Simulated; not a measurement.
With DFT-r²SCAN with PAW potentials, CoRhN₂ in the trigonal phase (R-3m; Co on 3b, Rh on 3a, N on 6c) relaxes to a = 2.713 Å, c = 18.106 Å. Co has 6 nearest neighbours from 1.91 Å (octahedral); Rh has 2 nearest neighbours from 1.93 Å (linear). Against the elements it lies at 388 meV/atom, with no fitted shifts.

Electronic character: metallic (no gap). The magnetic state found is ferromagnetic. The net moment is 0.18 μB per atom.

Bader charges are Co +1.26, Rh +0.55, N -0.90 e.

The start of the workflow was typed in or built on a structure type; neither database checked (COD, Materials Project) lists it. Its standing as an ambient phase is unchecked. The r²SCAN relaxation kept the symmetry of its start; whether a distortion lowers the energy is not shown. The final state is ferromagnetic, the only order run, not a proven ground state. Its formation energy is positive at this level, so the cell may be metastable or incomplete. Other orbital occupations within this spin state were not tried. No Hubbard U is applied. For itinerant 3d metals, meta-GGAs of the SCAN family and hybrids are commonly reported to give too large moments. The references are the lowest solids computed at this level, not always the standard phases (solids in place of the gases). Spin–orbit coupling is left out wherever it is not named.

Potentials: the earlier of the program's two PAW sets. The files were generated under PBE; for other functionals the program regenerates the frozen cores, and for LDA and PBEsol the local potential too.
